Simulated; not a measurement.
AlN (rock salt, space group No. 225) at seven volumes, LDA in a plane-wave PAW code, scaled uniformly. One row is withheld.

```
V (Å³/atom)  P (GPa)  gap on the k-mesh (eV)
-----------  -------  ----------------------
7.340          31.42                    4.96
7.582          19.35                    5.03
7.824           8.96                    5.01
8.066           0.00                    4.71
8.308          -7.73                    4.42
8.550              ?                       ?
8.792         -20.11                    3.89
```

Q: Fit the shown pressures and predict the withheld one.

A: P = (3/2)B₀(x^(7/2) − x^(5/2))[1 + (3/4)(B′ − 4)(x − 1)] with x = (V₀/V)^(2/3). Least squares on the six rows gives V₀ = 8.066 Å³/atom, B₀ = 277 GPa, B′ = 3.94. At V = 8.550, x = 0.9619 and P = -14.39 GPa. The run itself gave -14.38 GPa.

Q: Do the same for the gap.

A: A parabola in y = ln(V/V₀) gives E_g = 4.74 + (-6.7)y + (-42)y² eV; at y = 0.0583 that is 4.21 eV. The run gave 4.15 eV, so one smooth curve does not hold; the edges may move to other bands or points.

Space group Fm-3m (rock salt). This is a known high-pressure phase of the composition, relaxed here at zero pressure, without temperature, before the scaling. The LDA relaxation started from a trigonal cell of the HgO (cinnabar) type and ended in cubic rock salt; phonons on a q-mesh show no instability. The volume moved by -39 % from the start of the relaxation.

Potentials: the later of the program's two PAW sets.
